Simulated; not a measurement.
A starting guess for GePd:

```yaml
crystal:
  lattice:
    - [3.09043, 0.00000, 0.00000]
    - [0.00000, 3.09043, 0.00000]
    - [0.00000, 0.00000, 3.09043]
  atoms:
    - { symbol: Pd, position: [0.00000, 0.00000, 0.00000] }
    - { symbol: Ge, position: [0.50000, 0.50000, 0.50000] }
```

Problem. What pressure does r²SCAN (plane waves, PAW) find here?

Solution. 8.3 GPa.

Problem. Cell and atoms are relaxed under the start's symmetry. What changes?

Solution. The volume grows by 5.2 % and the energy changes by -19 meV/atom; space group Pm-3m. Structure at the end of this first relaxation, on a coarse k-mesh:
```yaml
crystal:
  lattice:
    - [3.14298, 0.00000, 0.00000]
    - [0.00000, 3.14298, 0.00000]
    - [0.00000, 0.00000, 3.14298]
  atoms:
    - { symbol: Pd, position: [0.00000, 0.00000, 0.00000] }
    - { symbol: Ge, position: [0.50000, 0.50000, 0.50000] }
```

A made-up cell: these elements were put on the sites of a structure type; neither database checked (COD, Materials Project) lists it. COD files the formula under space group No. 62, so this cell is another polymorph or a model. Its standing as an ambient phase is unchecked. The cell was relaxed with r²SCAN under the symmetry of its start; whether a distortion lowers the energy is not shown. No spin polarisation was allowed.

Potentials: the later of the program's two PAW sets.
